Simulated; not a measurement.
A run. Input:

Input:
```yaml
crystal:
  lattice:
    - [-2.6395122928, 2.6395122928, 2.6395122928]
    - [2.6395122928, -2.6395122928, 2.6395122928]
    - [2.6395122928, 2.6395122928, -2.6395122928]
  atoms:
    - { symbol: K, position: [0.0, 0.0, 0.0] }
kpoints:
  mp_grid: { grid: [11, 11, 11] }
basis: { xc_grid: 2 }
hamiltonian:
  xc: pbe
  pseudopotentials: { paw: { folder: ./paw }, kind: paw }
scf:
  occupations: { method: gaussian, width: 0.1 }
relax:
  f_tol: 0.01
  max_steps: 60
  cell: { stress_tol: 0.004 }
output: { eigenvalues: true }
```

Output (shortened):

```
Pseudopotential: K, paw, valence charge 9
Functional definition: PBE
Crystal: 1 atoms, lattice volume = 73.558 Å³
Basis set: ecut = 420 eV, 1433 PW (Γ), exchange–correlation on 64×64×64 points (8 copies of the dense FFT grid, shifted against one another)
Bands: 9, of which v1, the nominal top of the filled ones, is band 5 counted from 1 (4 counted from 0)
Symmetry: 48 space group operations
Space group: Im-3m (ITA 229), of the structure as read, at distance tolerance 4.2e-5 Å
k-points: 56 of 1331
SCF iter   1: F=—  HF=-1537.792736 eV  |F-HF|=—  |Δ(HF+E_count)|=         —  Δρ=3.27e-3  dr2=1.88e-2  ethr=3.10e-3  ⟨swp⟩=5.1  Hψ=3680  notcnv=0
preconditioner: auto → Kerker (q_TF=auto, 1.922 Å⁻¹)
SCF iter   2: F=—  HF=-1537.789304 eV  |F-HF|=—  |Δ(HF+E_count)|=   3.43e-3  Δρ=1.88e-3  dr2=8.21e-3  ethr=2.09e-4  ⟨swp⟩=1.1  Hψ=958  notcnv=0  defer=2
SCF iter   3: F=—  HF=-1537.788255 eV  |F-HF|=—  |Δ(HF+E_count)|=   1.05e-3  Δρ=7.21e-4  dr2=1.09e-3  ethr=9.12e-5  ⟨swp⟩=2.5  Hψ=694  notcnv=0  defer=5
SCF iter   4: F=—  HF=-1537.788285 eV  |F-HF|=—  |Δ(HF+E_count)|=   3.05e-5  Δρ=9.29e-5  dr2=6.40e-6  ethr=1.21e-5  ⟨swp⟩=2.0  Hψ=685  notcnv=0  defer=5
SCF iter   5: F=—  HF=-1537.788291 eV  |F-HF|=—  |Δ(HF+E_count)|=   5.81e-6  Δρ=2.15e-5  dr2=3.40e-7  ethr=7.11e-8  ⟨swp⟩=2.5  Hψ=744  notcnv=0  defer=5
SCF iter   6: F=-1537.788292 eV  HF=-1537.788292 eV  |F-HF|=4.35e-8  |Δ(HF+E_count)|=   5.31e-7  Δρ=4.77e-6  dr2=2.03e-8  ethr=1.11e-9  ⟨swp⟩=6.3  Hψ=2888  notcnv=0
SCF 1 converged in 6 iterations: F = -1537.788292 eV  dr2 = 2.03e-8
relax step   1: F+E_penalty+E_count = -1537.78829180 eV  Δ(F+E_penalty+E_count) = +0.000e0 eV  max|allowed force component| = 0.000e0 eV/Å  Δτ_max = 0.0000 Å  P = +0.005 GPa  Ω = 73.558 Å³  (6 SCF iters, dr2 threshold 1.00e-7 eV, accepted)
Crystal: 1 atoms, lattice volume = 73.570 Å³
iter 1 solved again at ethr=2.33e-10 eV; its pass at ethr=3.10e-3 eV (dr2=2.09e-8 eV) is discarded
SCF iter   1: F=—  HF=-1537.788291 eV  |F-HF|=—  |Δ(HF+E_count)|=         —  Δρ=4.76e-6  dr2=2.07e-8  ethr=2.33e-10  ⟨swp⟩=2.4  Hψ=4083  notcnv=0
preconditioner: auto → Kerker (q_TF=auto, 1.922 Å⁻¹)
SCF iter   2: F=—  HF=-1537.788292 eV  |F-HF|=—  |Δ(HF+E_count)|=   7.92e-7  Δρ=3.24e-6  dr2=1.03e-8  ethr=2.30e-10  ⟨swp⟩=1.5  Hψ=532  notcnv=0
SCF iter   3: F=—  HF=-1537.788292 eV  |F-HF|=—  |Δ(HF+E_count)|=   2.40e-8  Δρ=3.72e-7  dr2=1.17e-10  ethr=1.14e-10  ⟨swp⟩=2.4  Hψ=672  notcnv=0
SCF iter   4: F=-1537.788292 eV  HF=-1537.788292 eV  |F-HF|=6.37e-12  |Δ(HF+E_count)|=  1.71e-10  Δρ=1.09e-7  dr2=1.58e-11  ethr=1.00e-12  ⟨swp⟩=3.7  Hψ=1307  notcnv=0
SCF 2 converged in 4 iterations: F = -1537.788292 eV  dr2 = 1.58e-11
relax step   2: F+E_penalty+E_count = -1537.78829212 eV  Δ(F+E_penalty+E_count) = -3.267e-7 eV  max|allowed force component| = 0.000e0 eV/Å  Δτ_max = 0.0000 Å  P = +0.005 GPa  Ω = 73.570 Å³  energy of the carried Pulay correction = -3.549e-8 eV  (4 SCF iters, …
Crystal: 1 atoms, lattice volume = 73.663 Å³
iter 1 solved again at ethr=3.38e-10 eV; its pass at ethr=3.10e-3 eV (dr2=3.04e-8 eV) is discarded
SCF iter   1: F=—  HF=-1537.788292 eV  |F-HF|=—  |Δ(HF+E_count)|=         —  Δρ=3.46e-6  dr2=2.19e-8  ethr=3.38e-10  ⟨swp⟩=2.7  Hψ=4210  notcnv=0
preconditioner: auto → Kerker (q_TF=auto, 1.922 Å⁻¹)
SCF iter   2: F=—  HF=-1537.788293 eV  |F-HF|=—  |Δ(HF+E_count)|=   7.71e-7  Δρ=2.21e-6  dr2=1.01e-8  ethr=2.44e-10  ⟨swp⟩=1.0  Hψ=504  notcnv=0
SCF iter   3: F=—  HF=-1537.788293 eV  |F-HF|=—  |Δ(HF+E_count)|=   1.87e-9  Δρ=6.82e-7  dr2=8.55e-10  ethr=1.12e-10  ⟨swp⟩=2.0  Hψ=719  notcnv=0
SCF iter   4: F=-1537.788293 eV  HF=-1537.788293 eV  |F-HF|=2.59e-11  |Δ(HF+E_count)|=  4.96e-11  Δρ=1.74e-7  dr2=2.20e-11  ethr=1.00e-12  ⟨swp⟩=3.0  Hψ=1794  notcnv=0
SCF 3 converged in 4 iterations: F = -1537.788293 eV  dr2 = 2.20e-11
relax step   3: F+E_penalty+E_count = -1537.78829322 eV  Δ(F+E_penalty+E_count) = -1.095e-6 eV  max|allowed force component| = 0.000e0 eV/Å  Δτ_max = 0.0000 Å  P = +0.000 GPa  Ω = 73.663 Å³  energy of the carried Pulay correction = -3.224e-7 eV  (4 SCF iters, …
Crystal: 1 atoms, lattice volume = 73.663 Å³
iter 1 solved again at ethr=2.28e-7 eV; its pass at ethr=3.10e-3 eV (dr2=2.06e-5 eV) is discarded
SCF iter   1: F=—  HF=-1537.788293 eV  |F-HF|=—  |Δ(HF+E_count)|=         —  Δρ=2.89e-7  dr2=2.97e-11  ethr=2.28e-7  ⟨swp⟩=3.4  Hψ=5244  notcnv=0
preconditioner: auto → Kerker (q_TF=auto, 1.922 Å⁻¹)
SCF iter   2: F=—  HF=-1537.788294 eV  |F-HF|=—  |Δ(HF+E_count)|=   7.74e-7  Δρ=2.58e-7  dr2=1.44e-11  ethr=3.30e-13 (applied; sched 1.00e-12)  ⟨swp⟩=3.5  Hψ=987  notcnv=0
SCF iter   3: F=—  HF=-1537.788294 eV  |F-HF|=—  |Δ(HF+E_count)|=  1.71e-11  Δρ=5.24e-8  dr2=2.52e-12  ethr=1.60e-13 (applied; sched 1.00e-12)  ⟨swp⟩=2.3  Hψ=718  notcnv=0
SCF iter   4: F=—  HF=-1537.788294 eV  |F-HF|=—  |Δ(HF+E_count)|=  2.27e-12  Δρ=3.90e-8  dr2=6.20e-13  ethr=2.81e-14 (applied; sched 1.00e-12)  ⟨swp⟩=1.5  Hψ=533  notcnv=0
SCF iter   5: F=-1537.788294 eV  HF=-1537.788294 eV  |F-HF|=0.00e0  |Δ(HF+E_count)|=    0.00e0  Δρ=2.16e-8  dr2=7.42e-14  ethr=1.00e-12  ⟨swp⟩=2.0  Hψ=1514  notcnv=0
SCF 4 converged in 5 iterations: F = -1537.788294 eV  dr2 = 7.42e-14
relax step   4: F+E_penalty+E_count = -1537.78829355 eV  Δ(F+E_penalty+E_count) = -3.277e-7 eV  max|allowed force component| = 0.000e0 eV/Å  Δτ_max = 0.0000 Å  P = +0.000 GPa  Ω = 73.663 Å³  stress off target by 7.63e-5 GPa  SCF on the basis re-selected at …
basis re-selected at this cell: Δ(F+E_penalty+E_count) = -3.277e-7 eV, ΔP =  0.000 GPa vs the last step
SCF converged after 5 iterations
Stability not checked: this state was not tested for a lower state beside it, because too few of the mixer's solves of this state at the end of the SCF gave a …
Free energy (F): -1537.788294 eV
Harris-Foulkes:  -1537.788294 eV  (|F-HF|=0.00e0)
Internal energy: -1537.785271 eV  (E = F + TS)
E sigma→0 (E₀):  -1537.786782 eV
Entropy (-TS):   -0.003023 eV (-3.023 meV/atom)
Fermi energy:    1.779371 eV
--- Per-component energies (eV) ---
  E_band       = -142.948272
  E_kinetic    = 252.826857
  E_local      = -755.527167  (includes V_loc(G=0)·N_el)
  E_nonlocal   = 13.048979
  E_hartree    = 269.806950
  E_xc         = -133.962468
  E_vxc        = -163.474621  (∫ρ·V_xc dr)
  E_paw        = -782.135659  (= ΣΔE_a)
  E_vpaw       = -29.436213  (= ΣTr[D̂ρ^β])
  E_aug_tail   = -0.000004  (compensation charges beyond the density's cutoff)
  E_ewald      = -401.842759
  E_smearing   = -0.003023  (= −TS)
  E_closure    = 0.000000  (closes the sum)
  Σ components = -1537.788294   (vs F -1537.788294, Δ=0.00e0)
  [band-id]    e_kinetic+e_local+e_nonlocal+2·e_hartree+e_vxc+e_vpaw+e_augmentation_tail = -142.948269   (vs E_band -142.948272, Δ=2.68e-6)
--- Forces (eV/Å), atoms counted from 1 ---
  atom   1  K      0.00000000     0.00000000     0.00000000
  max |Σ_I F_I| component: 0.0 eV/Å
--- Stress (GPa, compression-positive) ---
        0.000076       0.000000       0.000000
        0.000000       0.000076       0.000000
        0.000000       0.000000       0.000076
  P = ⅓ Tr σ = 0.0001 GPa (0.001 kbar)
--- Band table (eV; the first three rows and the last of 56) ---
  k-point 0: bands = ["-30.3774", "-13.8278", "-13.8278", "-13.8278", "-0.4017", "6.0347", "6.0347", "6.0347", "6.9304"]
  k-point 1: bands = ["-30.3771", "-13.8332", "-13.8296", "-13.8278", "-0.2991", "5.8773", "5.9029", "6.1153", "6.7588"]
  k-point 2: bands = ["-30.3762", "-13.8477", "-13.8344", "-13.8278", "0.0032", "5.2856", "5.6063", "6.3541", "6.6963"]
  k-point 55: bands = ["-30.3703", "-13.8762", "-13.8753", "-13.8753", "3.2980", "3.4664", "5.1974", "5.2098", "5.2098"]
--- Relaxed structure (3 steps of the walk, 3 accepted, 1 SCFs on fresh bases) ---
  F+E_penalty+E_count = -1537.78829355 eV   max|allowed force component| = 0.000e0 eV/Å   (the final SCF, on the basis selected at the relaxed cell)
  cell:  # Å, volume = 73.6634 Å³
    - [-2.6407701129442653, 2.6407701129442653, 2.6407701129442653]
    - [2.6407701129442653, -2.6407701129442653, 2.6407701129442653]
    - [2.6407701129442653, 2.6407701129442653, -2.6407701129442653]
  atoms:
    - { symbol: K, position: [0.0, 0.0, 0.0] }
```

Cost: very roughly 8 core-seconds on shared cores.

The PBE relaxation kept the symmetry of its start.

Potentials: the earlier of the program's two PAW sets.

The program is a plane-wave DFT code.
